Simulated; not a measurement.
Starting cell, KYO₂ (space group R-3m):

```
CELL_PARAMETERS angstrom
      1.71830     0.99206     6.14779
     -1.71830     0.99206     6.14779
      0.00000    -1.98412     6.14779
ATOMIC_POSITIONS crystal
  K  0.00000 0.00000 0.00000
  Y  0.50000 0.50000 0.50000
  O  0.22888 0.22888 0.22888
  O  0.77112 0.77112 0.77112
```

In each cell atom 3 (O, nearest neighbour Y at 2.292 Å; its periodic images, the nearest 3.44 Å away, move with it) moves by s·(1.000, 0.000, 0.000) (along Cartesian x), the rest being held.

Calculation: PBEsol (plane waves to 420 eV, PAW, scalar-relativistic). k mesh 9×9×9 (Γ-centred), Fermi-Dirac smearing 0.05 eV. The energy includes the smearing's −TS. Stress and pressure are positive under compression. Left out: 4 of 11 points, with atoms too close for the PAW data. F∥ is the force on the atom along that direction. F⊥ is the part of the force across the line. KYO2 is run without spin polarisation. KYO2 was relaxed with its symmetry unable to fall. This structure of KYO2 comes from the Materials Project and wasn't matched to a measured cell, so whether it has been observed is unchecked. The zero of ΔE is the undisplaced structure.

| s (Å) | ΔE (eV/cell) | P (GPa) | F∥ (eV/Å) | |F⊥| (eV/Å) |
|---|---|---|---|---|
| -0.414 | 0.480 | 4.50 | 2.484 | 1.615 |
| -0.276 | 0.204 | 1.98 | 1.534 | 0.684 |
| -0.138 | 0.050 | 0.49 | 0.726 | 0.165 |
| 0.000 | 0.000 | 0.00 | 0.000 | 0.000 |
| 0.138 | 0.050 | 0.49 | -0.726 | 0.165 |
| 0.276 | 0.204 | 1.98 | -1.534 | 0.684 |
| 0.414 | 0.480 | 4.50 | -2.484 | 1.615 |

What the scan shows:

| Property | Value |
|---|---|
| Energy at s = 0.414 Å | 480 meV/cell |
| Force along the line at s = -0.414 Å | 2.48 eV/Å |
| Symmetry of the curve | even: the same for both signs |
| Shape of the curve | a single well with its minimum at or next to zero displacement |
| Force constant k = d²E/ds² at s = 0 (finite differences) | 5.16 eV/Å² |
| Harmonic estimate at the end of the scan | ½ks² = 442 meV/cell against the computed 480 meV/cell, so the well is stiffer than harmonic there |

(A displaced cell: forces are minus the slopes of the energy, force constants its curvatures, and phonons follow from these.)
